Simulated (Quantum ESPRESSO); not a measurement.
## RbAsF6 (R-3) under strain

```
RbAsF6
1.0
    3.71746     2.14628     2.47588
   -3.71746     2.14628     2.47588
    0.00000    -4.29255     2.47588
Rb As F
1 1 6
Cartesian
  0.00000   0.00000   3.71382
  0.00000   0.00000   0.00000
 -2.34602  -1.73587   3.92115
  2.34602   1.73587   3.50649
  2.67632  -1.16377   3.92115
 -2.67632   1.16377   3.50649
 -0.33030   2.89965   3.92115
  0.33030  -2.89965   3.50649
```
The cell was made here from a computed Materials Project entry: atoms relaxed in the unchanged cell (PBE without dispersion, pw.x of a modified build of Quantum ESPRESSO, symmetry kept). The parent is RbAsF6 in R-3; whether this form has been observed was not checked. Stability against distortions was not tested.

The last row's change in full: strained by +2 % along the unique axis and by -1 % across it, atoms relaxed (PBE, pw.x of Quantum ESPRESSO); the other rows go along the same path.

Method: field gradients by a PBE PAW density (pw.x of Quantum ESPRESSO, JTH datasets) with the all-electron reconstruction of Petrilli and co-workers, 22.5 Ha, k-mesh 5×5×5 through Γ. Values are those of the named site's first atom. Cores are frozen. Against all-electron runs on small test molecules, this scheme's |Vzz| missed by −8 % on As, −6 to +4 % (−29 % in KF) on F. Rb had no test against all-electron runs.

```json
[
 {"axial strain (%)": "-2", "Vzz Rb (a.u.)": "-0.001"},
 {"axial strain (%)": "0", "Vzz Rb (a.u.)": "0.116"},
 {"axial strain (%)": "+2", "Vzz Rb (a.u.)": "0.218"}
]
```

As single numbers, gradients under 0.02 a.u. lie near what cutoff and mesh leave (some 0.003 a.u. in our sweeps); these rows share cutoff and mesh counts, so their differences are steadier.
